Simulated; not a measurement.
Fluorite BeF2, relaxed with r2SCAN, was run in a PAW code under altered settings. All numbers are computed, without spin polarisation but where a row says otherwise.

```xyz
3
Lattice="0.0000 2.2610 2.2610 2.2610 0.0000 2.2610 2.2610 2.2610 0.0000" Properties=species:S:1:pos:R:3 pbc="T T T"
Be    0.0000    0.0000    0.0000
F     1.1305    1.1305    1.1305
F     3.3915    3.3915    3.3915
```

The base run's other keys:
```yaml
kpoints:
  mp_grid: { grid: [4, 4, 4] }
hamiltonian:
  xc: hse06
scf:
  occupations: { method: fixed }
  n_extra_bands: 4
```

It takes 11 iterations with 459 plane waves at 420 eV and 8 k points, and leaves a mean stress of -0.71 GPa. The gap over this mesh is 8.567 eV. It ran on 4 threads of Arm Neoverse N1, with other jobs on the host.

Outcomes, with energy and stress as changes against the base:

| setting | outcome | ΔF (meV/atom) | Δ mean stress (GPa) | gap on the mesh (eV) | iterations | wall time |
| --- | --- | --- | --- | --- | --- | --- |
| PBE hybrid, exx coeff 0.5, omega 0.5 1/Å | converged | – | -4.2 | 9.261 | 14 | 3.5 s |
| PBE hybrid, exx coeff 0.3, omega 0.5 1/Å | converged | – | -0.5 | 8.090 | 11 | 3.1 s |
| scf.exx.singularity: none | converged | -2.0 | -0.2 | 8.567 | 11 | 3.1 s |
| PBE hybrid, exx coeff 0.15, omega 0.1 1/Å | converged | – | +2.2 | 7.919 | 11 | 3 s |
| scf.eigensolver.kind: dense | converged | 0.0 | 0.0 | 8.567 | 11 | 6.6 s |

A dash marks a value that wasn't obtained or can't be compared. Stress is positive in compression. The base took 3.2 s.

- PBE hybrid, exx coeff 0.5, omega 0.5 1/Å. That is 50 % exact exchange, screened with ω = 0.5 1/Å, against HSE06's 25 % screened at 0.208 1/Å. The mean stress moves by -4.2 GPa and the gap on the mesh by +0.694 eV (to 9.261). Totals of different functionals aren't comparable.
- PBE hybrid, exx coeff 0.3, omega 0.5 1/Å. That is 30 % exact exchange, screened with ω = 0.5 1/Å, against HSE06's 25 % screened at 0.208 1/Å. The mean stress moves by -0.5 GPa and the gap on the mesh by -0.477 eV (to 8.090). Totals of different functionals aren't comparable.
- scf.exx.singularity: none. The free energy moves by -2.0 meV an atom, the mean stress by -0.2 GPa and the gap on the mesh by 0.000 eV (to 8.567). The result is sensitive to this setting.
- PBE hybrid, exx coeff 0.15, omega 0.1 1/Å. That is 15 % exact exchange, screened with ω = 0.1 1/Å, against HSE06's 25 % screened at 0.208 1/Å. The mean stress moves by +2.2 GPa and the gap on the mesh by -0.648 eV (to 7.919). Totals of different functionals aren't comparable. The program warns that on this mesh the truncation of the exchange isn't bounded, so part of the change can be an error of the mesh.

Within 1 meV an atom, 0.1 GPa and 0.005 eV of the base stay: scf.eigensolver.kind: dense.

The stress of a hybrid is loosely converged in these runs.

The meshes of the hybrids are coarse, so their gaps aren't converged to the digits shown.
